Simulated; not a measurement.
A run. Input:

Input:
```yaml
crystal:
  lattice:
    - [-1.612625486, 1.612625486, 1.612625486]
    - [1.612625486, -1.612625486, 1.612625486]
    - [1.612625486, 1.612625486, -1.612625486]
  atoms:
    - { symbol: Ag, position: [0.0, 0.0, 0.0] }
kpoints:
  mp_grid: { grid: [18, 18, 18] }
  band_path:
    path:
      - [[0.0, 0.0, 0.0], [0.5, -0.5, 0.5], [0.0, 0.0, 0.5], [0.0, 0.0, 0.0], [0.25, 0.25, 0.25], [0.5, -0.5, 0.5]]  # Γ-H-N-Γ-P-H
      - [[0.25, 0.25, 0.25], [0.0, 0.0, 0.5]]  # P-N
    npoints: 18
basis: { xc_grid: 2 }
hamiltonian:
  xc: pbesol
  pseudopotentials: { kind: paw }
scf:
  n_extra_bands: 8
  convergence: { dr2_threshold: 0.0000000001 }
  occupations: { method: gaussian, width: 0.1 }
checkpoint: { write: metal.run }
output:
  forces: true
  stress: true
  eigenvalues: true
  cutoff_correction: 700 eV
  dos:
    e_range: [-15.0, 12.0]
    de: 0.05
    nscf_kmesh: { grid: [27, 27, 27] }
    projected: { site_lists: { cell: [Ag] } }
```

Output (shortened):

```
Pseudopotential: Ag, paw, valence charge 19
Functional definition: PBEsol
Crystal: 1 atoms, lattice volume = 16.775 Å³
Basis set: ecut = 420 eV, 321 PW (Γ), exchange–correlation on 40×40×40 points (8 copies of the dense FFT grid, shifted against one another)
Bands: 18, of which v1, the nominal top of the filled ones, is band 10 counted from 1 (9 counted from 0)
Symmetry: 48 space group operations
Space group: Im-3m (ITA 229), of the structure as read, at distance tolerance 2.6e-5 Å
k-points: 195 of 5832
SCF iter   1: F=—  HF=-7522.210888 eV  |F-HF|=—  |Δ(HF+E_count)|=         —  Δρ=1.01e-2  dr2=1.55e-2  ethr=1.77e-3  ⟨swp⟩=4.6  Hψ=16589  notcnv=0  defer=39
preconditioner: auto → Kerker (q_TF=auto, 2.786 Å⁻¹)
SCF iter   2: F=—  HF=-7522.206007 eV  |F-HF|=—  |Δ(HF+E_count)|=   4.88e-3  Δρ=3.11e-3  dr2=1.57e-3  ethr=8.18e-5  ⟨swp⟩=1.0  Hψ=5070  notcnv=0  defer=112
SCF iter   3: F=—  HF=-7522.205556 eV  |F-HF|=—  |Δ(HF+E_count)|=   4.51e-4  Δρ=1.04e-3  dr2=7.53e-5  ethr=8.24e-6  ⟨swp⟩=2.2  Hψ=3823  notcnv=0  defer=112
SCF iter   4: F=—  HF=-7522.205548 eV  |F-HF|=—  |Δ(HF+E_count)|=   8.28e-6  Δρ=1.51e-4  dr2=4.02e-6  ethr=3.96e-7  ⟨swp⟩=2.8  Hψ=4945  notcnv=0  defer=112
SCF iter   5: F=—  HF=-7522.205552 eV  |F-HF|=—  |Δ(HF+E_count)|=   4.89e-6  Δρ=4.03e-5  dr2=1.49e-7  ethr=2.11e-8  ⟨swp⟩=2.4  Hψ=3868  notcnv=0  defer=112
SCF iter   6: F=—  HF=-7522.205545 eV  |F-HF|=—  |Δ(HF+E_count)|=   7.14e-6  Δρ=7.27e-6  dr2=8.47e-9  ethr=7.83e-10  ⟨swp⟩=2.3  Hψ=4181  notcnv=0  defer=112
SCF iter   7: F=-7522.205545 eV  HF=-7522.205545 eV  |F-HF|=2.73e-11  |Δ(HF+E_count)|=   1.45e-9  Δρ=9.25e-7  dr2=9.37e-11  ethr=1.00e-12  ⟨swp⟩=6.8  Hψ=16061  notcnv=0
SCF 1 converged in 7 iterations: F = -7522.205545 eV  dr2 = 9.37e-11
NSCF: frozen V_eff on 110 k-points
NSCF: frozen V_eff on 560 k-points
SCF converged after 7 iterations
Free energy (F): -7522.205545 eV
Harris-Foulkes:  -7522.205545 eV  (|F-HF|=2.73e-11)
Internal energy: -7522.202541 eV  (E = F + TS)
E sigma→0 (E₀):  -7522.204043 eV
Entropy (-TS):   -0.003004 eV (-3.004 meV/atom)
Estimated correction to a cutoff of 700 eV: -0.001382 eV
Fermi energy:    17.543724 eV
--- Per-component energies (eV) ---
  E_band       = -230.462175
  E_kinetic    = 527.469994
  E_local      = -2168.075592  (includes V_loc(G=0)·N_el)
  E_nonlocal   = 82.476109
  E_hartree    = 986.635409
  E_xc         = -183.794193
  E_vxc        = -234.518334  (∫ρ·V_xc dr)
  E_paw        = -3834.484836  (= ΣΔE_a)
  E_vpaw       = -411.085015  (= ΣTr[D̂ρ^β])
  E_aug_tail   = 0.000283  (compensation charges beyond the density's cutoff)
  E_ewald      = -2932.752454
  E_core_change = 0.322739  (= ΣΔE_core)
  E_smearing   = -0.003004  (= −TS)
  E_closure    = 0.000000  (closes the sum)
  Σ components = -7522.205545   (vs F -7522.205545, Δ=0.00e0)
  [band-id]    e_kinetic+e_local+e_nonlocal+2·e_hartree+e_vxc+e_vpaw+e_augmentation_tail = -230.461738   (vs E_band -230.462175, Δ=4.37e-4)
--- Forces (eV/Å), atoms counted from 1 ---
  atom   1  Ag     0.00000000     0.00000000     0.00000000
  max |Σ_I F_I| component: 0.0 eV/Å
--- Stress (GPa, compression-positive) ---
       -0.000004       0.000000       0.000000
        0.000000      -0.000004       0.000000
        0.000000       0.000000      -0.000004
  P = ⅓ Tr σ =  0.0000 GPa ( 0.000 kbar)
--- Band table (eV; the first three rows and the last of 195) ---
  k-point 0: bands = ["-74.3512", "-37.7551", "-37.7551", "-37.7551", "9.5838", "12.6099", "12.6099", "12.6099", "14.0018", "14.0018", "35.3596", "35.3596", "35.3596", "41.9895", "41.9895", "42.1140", "42.1140", "42.1140"]
  k-point 1: bands = ["-74.3506", "-37.7606", "-37.7571", "-37.7550", "9.6879", "12.5832", "12.6137", "12.6708", "13.9721", "14.0037", "35.1404", "35.3401", "35.4391", "40.4950", "40.7646", "41.4098", "42.7131", "43.8968"]
  k-point 2: bands = ["-74.3488", "-37.7766", "-37.7628", "-37.7549", "9.9892", "12.5073", "12.6262", "12.8496", "13.8990", "14.0099", "34.3453", "35.1608", "35.6644", "39.3987", "39.4631", "39.9757", "43.2251", "45.7588"]
  k-point 194: bands = ["-74.3137", "-37.8938", "-37.8938", "-37.8938", "11.1004", "11.1004", "14.8006", "14.8006", "14.8006", "24.4379", "24.4379", "24.4379", "30.6020", "31.1935", "31.1935", "43.8668", "52.1516", "52.1516"]
```

Cost: about 14 core-seconds (a rough figure) on shared cores.

The workflow started from a Materials Project entry (that database holds measured and hypothetical structures alike); the Crystallography Open Database copy checked does not list it. It is not the phase usual at ambient conditions (space group No. 225). The PBEsol relaxation kept the symmetry of its start. At this level the phase is mechanically unstable. The run is not spin-polarised. Spin–orbit coupling is left out wherever it is not named.

Potentials: the later of the program's two PAW sets.

The program is a plane-wave DFT code.
